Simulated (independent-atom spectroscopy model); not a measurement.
**Electron backscattering and penetration of TiH₈N₂F₆**

Material: TiH₈N₂F₆, density 2.376 g/cm³ (from a DFT-relaxed cell). Simulated by single-scattering Monte Carlo in a thick homogeneous target (6000 tracks per energy, so values carry statistical noise): Dirac partial-wave elastic cross sections of free atoms and continuous slowing down by the Joy-Luo formula, without straggling or secondary electrons. Tracks are followed down to 3 % of the beam energy or 100 eV, whichever is larger.

Input settings:

```yaml
task: "sem"
elements: ["Ti", "H", "N", "F"]
counts: [1, 8, 2, 6]
density: 2.376   # g/cm^3
beam_energy: [5, 25, 30]   # keV
tilt: 30   # deg
```

Beam tilt 30° from the normal.

```tsv
beam (keV)	backscatter coefficient	mean exit energy / beam energy	depth holding 99 % of tracks (nm)	median deposition depth (nm)	radius holding 90 % of exits (nm)
5	0.17	0.61	320	120	210
25	0.16	0.60	5100	1900	3500
30	0.15	0.59	7000	2600	4800
```

Run: 1.4 s of CPU time on 1 thread of Intel(R) Xeon(R) Processor @ 2.60GHz (shared host), peak memory 0.87 GiB.
